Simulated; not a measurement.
A run. Input:

Input:
```yaml
crystal:
  lattice:
    - [1.3871650638, 0.800880123, 6.2844853763]
    - [-1.3871650638, 0.800880123, 6.2844853763]
    - [0.0, -1.601760246, 6.2844853763]
  atoms:
    - { symbol: Ru, position: [0.2290043347, 0.2290043347, 0.2290043347] }
    - { symbol: Ru, position: [0.7709956653, 0.7709956653, 0.7709956653] }
    - { symbol: C, position: [0.0370737025, 0.0370737025, 0.0370737025] }
    - { symbol: C, position: [0.9629262975, 0.9629262975, 0.9629262975] }
kpoints:
  mp_grid: { grid: [17, 17, 17] }
basis: { xc_grid: 2 }
hamiltonian:
  xc: pbe
  pseudopotentials: { kind: paw }
scf:
  occupations: { method: gaussian, width: 0.05 }
relax:
  f_tol: 0.01
  max_steps: 60
  cell: { stress_tol: 0.03 }
output: { eigenvalues: true }
```

Output (shortened):

```
basis.fft_grid_basis auto: the FFT boxes are laid along the combinations [[1, 0, -1], [0, 1, -1], [0, 0, 1]] of the cell's own vectors, 2.774, 2.774 and 6.485 …
Pseudopotential: Ru, paw, valence charge 16
Pseudopotential: C, paw, valence charge 4
Functional definition: PBE
Crystal: 4 atoms, lattice volume = 41.891 Å³
Basis set: ecut = 420 eV, 819 PW (Γ), FFT grids on a1−a3, a2−a3, a3, exchange–correlation on 40×40×90 points (8 copies of the dense FFT grid, shifted against one another)
Bands: 24, of which v1, the nominal top of the filled ones, is band 20 counted from 1 (19 counted from 0)
Symmetry: 12 space group operations
Space group: R-3m (ITA 166), of the structure as read, at distance tolerance 3.5e-5 Å
k-points: 489 of 4913
SCF 1 converged in 7 iterations: F = -12257.856783 eV  dr2 = 7.58e-8
relax step   1: F+E_penalty+E_count = -12257.85678337 eV  Δ(F+E_penalty+E_count) = +0.000e0 eV  max|allowed force component| = 1.182e-2 eV/Å  Δτ_max = 0.0000 Å  P = -0.040 GPa  Ω = 41.891 Å³  (7 SCF iters, dr2 threshold 1.00e-7 eV, accepted)
Crystal: 4 atoms, lattice volume = 41.883 Å³
SCF 2 converged in 6 iterations: F = -12257.856803 eV  dr2 = 1.23e-10
relax step   2: F+E_penalty+E_count = -12257.85680348 eV  Δ(F+E_penalty+E_count) = -2.011e-5 eV  max|allowed force component| = 1.379e-3 eV/Å  Δτ_max = 0.0006 Å  P = +0.000 GPa  Ω = 41.883 Å³  energy of the carried Pulay correction = +1.351e-5 eV  (6 SCF …
Crystal: 4 atoms, lattice volume = 41.884 Å³
SCF 3 converged in 6 iterations: F = -12257.856813 eV  dr2 = 3.25e-11
relax step   3: F+E_penalty+E_count = -12257.85681349 eV  Δ(F+E_penalty+E_count) = -1.001e-5 eV  max|allowed force component| = 2.597e-3 eV/Å  Δτ_max = 0.0003 Å  P = -0.002 GPa  Ω = 41.884 Å³  energy of the carried Pulay correction = +1.205e-5 eV  (6 SCF …
Crystal: 4 atoms, lattice volume = 41.884 Å³
SCF 4 converged in 8 iterations: F = -12257.856796 eV  dr2 = 6.75e-16
relax step   4: F+E_penalty+E_count = -12257.85679565 eV  Δ(F+E_penalty+E_count) = +1.784e-5 eV  max|allowed force component| = 2.581e-3 eV/Å  Δτ_max = 0.0000 Å  P = -0.002 GPa  Ω = 41.884 Å³  stress off target by 3.88e-2 GPa  SCF on the basis re-selected at …
Crystal: 4 atoms, lattice volume = 41.885 Å³
SCF 5 converged in 6 iterations: F = -12257.856795 eV  dr2 = 1.90e-12
relax step   5: F+E_penalty+E_count = -12257.85679469 eV  Δ(F+E_penalty+E_count) = +9.616e-7 eV  max|allowed force component| = 1.653e-3 eV/Å  Δτ_max = 0.0000 Å  P = -0.002 GPa  Ω = 41.885 Å³  energy of the carried Pulay correction = -1.461e-6 eV  (6 SCF …
Crystal: 4 atoms, lattice volume = 41.885 Å³
SCF 6 converged in 8 iterations: F = -12257.856796 eV  dr2 = 2.93e-14
relax step   6: F+E_penalty+E_count = -12257.85679604 eV  Δ(F+E_penalty+E_count) = -1.350e-6 eV  max|allowed force component| = 1.650e-3 eV/Å  Δτ_max = 0.0000 Å  P = -0.002 GPa  Ω = 41.885 Å³  stress off target by 6.37e-3 GPa  SCF on the basis re-selected at …
SCF converged after 8 iterations
Stability not checked: this state was not tested for a lower state beside it, because too few of the mixer's solves of this state at the end of the SCF gave a …
Free energy (F): -12257.856796 eV
Harris-Foulkes:  -12257.856796 eV  (|F-HF|=0.00e0)
Internal energy: -12257.854238 eV  (E = F + TS)
E sigma→0 (E₀):  -12257.855517 eV
Entropy (-TS):   -0.002558 eV (-0.639 meV/atom)
Fermi energy:    18.527647 eV
--- Per-component energies (eV) ---
  E_band       = -191.891019
  E_kinetic    = 1203.704021
  E_local      = -3303.306521  (includes V_loc(G=0)·N_el)
  E_nonlocal   = 739.363720
  E_hartree    = 1109.919696
  E_xc         = -476.542797
  E_vxc        = -596.764468  (∫ρ·V_xc dr)
  E_paw        = -7118.657662  (= ΣΔE_a)
  E_vpaw       = -454.726844  (= ΣTr[D̂ρ^β])
  E_aug_tail   = -0.000324  (compensation charges beyond the density's cutoff)
  E_ewald      = -4412.334371
  E_smearing   = -0.002558  (= −TS)
  E_closure    = 0.000000  (closes the sum)
  Σ components = -12257.856796   (vs F -12257.856796, Δ=0.00e0)
--- Forces (eV/Å), atoms counted from 1 ---
  atom   1  Ru     0.00000000     0.00000000    -0.00025242
  atom   2  Ru     0.00000000     0.00000000     0.00025242
  atom   3  C      0.00000000     0.00000000    -0.00164972
  atom   4  C      0.00000000     0.00000000     0.00164972
  max |Σ_I F_I| component: 4.63e-18 eV/Å
--- Stress (GPa, compression-positive) ---
        0.000657       0.000000       0.000000
        0.000000       0.000657       0.000000
        0.000000       0.000000      -0.006372
  P = ⅓ Tr σ = -0.0017 GPa (-0.017 kbar)
--- Band table (eV; the first three rows and the last of 489) ---
  k-point 0: bands = ["-54.7523", "-54.7106", "-24.8167", "-24.5115", "-24.4825", "-24.4825", "-24.4459", "-24.4459", "2.6654", "8.2004", "10.3668", "14.3488", "14.3488", "14.3924", "15.2950", "15.2950", "15.4234", "17.0060", "17.0060", "17.6480", "17.8311", …
  k-point 1: bands = ["-54.7492", "-54.7082", "-24.8113", "-24.5273", "-24.4881", "-24.4870", "-24.4671", "-24.4503", "2.7195", "8.2547", "10.4639", "14.1500", "14.3977", "14.4121", "15.2108", "15.3781", "15.4190", "16.9331", "16.9464", "17.4425", "17.8076", …
  k-point 2: bands = ["-54.7405", "-54.7013", "-24.7961", "-24.5836", "-24.5278", "-24.5038", "-24.4880", "-24.4630", "2.8778", "8.4046", "10.7348", "13.6968", "14.4587", "14.5262", "14.9813", "15.3466", "15.6123", "16.5906", "16.8029", "17.2725", "17.7619", …
  k-point 488: bands = ["-54.7491", "-54.7083", "-24.8062", "-24.5309", "-24.4888", "-24.4881", "-24.4670", "-24.4503", "2.7880", "7.8104", "10.8412", "14.5152", "14.6309", "14.6875", "15.0241", "15.2136", "15.4919", "16.4730", "16.7204", "16.8622", …
--- Relaxed structure (4 steps of the walk, 4 accepted, 2 SCFs on fresh bases) ---
  F+E_penalty+E_count = -12257.85679604 eV   max|allowed force component| = 1.650e-3 eV/Å   (the final SCF, on the basis selected at the relaxed cell)
  cell:  # Å, volume = 41.8845 Å³
    - [1.3868364958689476, 0.8006904242119346, 6.286550653656517]
    - [-1.3868364958689476, 0.8006904242119346, 6.286550653656517]
    - [0.0, -1.6013808484238676, 6.286550653656517]
  atoms:
    - { symbol: Ru, position: [0.22901853477110215, 0.22901853477110215, 0.22901853477110215] }
    - { symbol: Ru, position: [0.7709814652288978, 0.7709814652288978, 0.7709814652288979] }
    - { symbol: C, position: [0.03705692302338938, 0.03705692302338938, 0.037056923023389386] }
    - { symbol: C, position: [0.9629430769766106, 0.9629430769766106, 0.9629430769766106] }
```

Cost: around 4 core-minutes (rough) on shared cores.

The first step of the workflow began from a Materials Project structure, measured or hypothetical; the Crystallography Open Database copy checked does not list it. Whether it is the stable phase at ambient conditions was not checked. The PBE relaxation kept the symmetry of its start; whether a distortion lowers the energy is not shown. No spin polarisation was allowed. Its formation energy is positive at this level, so the cell may be metastable or incomplete. Spin–orbit coupling is left out wherever it is not named.

Potentials: the later of the program's two PAW sets.

The program is a plane-wave DFT code.
